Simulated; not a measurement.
A starting guess for LuN:

```xyz
2
Lattice="0.0000 2.3830 2.3830 2.3830 0.0000 2.3830 2.3830 2.3830 0.0000" Properties=species:S:1:pos:R:3 pbc="T T T"
Lu     0.0000     0.0000     0.0000
N      2.3830     2.3830     2.3830
```

### Question
What pressure does PBEsol in a plane-wave PAW code find here?

### Answer
-6.9 GPa.

### Question
Cell and atoms are relaxed under the start's symmetry. What changes?

### Answer
The volume shrinks by 4.0 % and the energy changes by -12 meV/atom; space group Fm-3m. Structure at the end of this first relaxation, on a coarse k-mesh:
```xyz
2
Lattice="0.0000 2.3510 2.3510 2.3510 0.0000 2.3510 2.3510 2.3510 0.0000" Properties=species:S:1:pos:R:3 pbc="T T T"
Lu     0.0000     0.0000     0.0000
N      2.3510     2.3510     2.3510
```

The workflow started from an entry of the Crystallography Open Database (COD). Its standing as an ambient phase is unchecked. The cell was relaxed with PBEsol under the symmetry of its start; its stability against distortions is not shown here. Spin–orbit coupling is left out wherever it is not named.

Potentials: the later of the program's two PAW sets.
